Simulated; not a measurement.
**Is this BiSb₂ stable against decomposition?**

All numbers below come from DFT PBE+D3(BJ), scalar-relativistic, plane waves, PAW. All cells share a 420 eV cutoff and Γ-centred k meshes spaced at most about 0.3 Å⁻¹ (about 0.25 or finer for metals, 2π included). No spin polarisation.

Formation energies are uncorrected and refer to the elements' standard structures at the same level.

These are static total energies at zero pressure. Spin–orbit coupling, which can matter for Bi and Sb, is left out.

The competitors are the elements and 2 reference phases of this chemical system (from databases or known types: Bi3Sb, BiSb), relaxed at the same level; other known phases may be missing.

The candidate was reached from: close-packed anion layers stacked AB, repeated with a shift to C.

```cif
data_structure
_symmetry_space_group_name_H-M 'R-3m:H'
_symmetry_Int_Tables_number 166
_cell_length_a 4.1303
_cell_length_b 4.1303
_cell_length_c 18.4222
_cell_angle_alpha 90.000
_cell_angle_beta 90.000
_cell_angle_gamma 120.000
_cell_volume 272.17
loop_
_atom_site_label
_atom_site_type_symbol
_atom_site_symmetry_multiplicity
_atom_site_Wyckoff_symbol
_atom_site_fract_x
_atom_site_fract_y
_atom_site_fract_z
_atom_site_occupancy
Sb1 Sb 6 c 0.00000 0.00000 0.71987 1
Bi1 Bi 3 b 0.66667 0.33333 0.83333 1
```

Task: Is it stable, and against what?

Result: Not stable. Its formation energy is 0.126 eV/atom. The lowest competing mixture at this composition is this:

```json
{"phase": "Sb", "space group": "-", "source": "element", "share of atoms": "0.3333", "ΔE_f (eV/atom)": "0.000"}
{"phase": "BiSb", "space group": "R3m (No. 160)", "source": "Materials Project", "share of atoms": "0.6667", "ΔE_f (eV/atom)": "-0.004"}
```

The mixture lies at -0.003 eV/atom, and the candidate lies 129 meV/atom above it. The candidate matches no cell in the subsets of the Crystallography Open Database and the Materials Project at hand. It is metastable at best. Whether it is a true minimum wasn't tested by phonons. It has the cadmium chloride type.
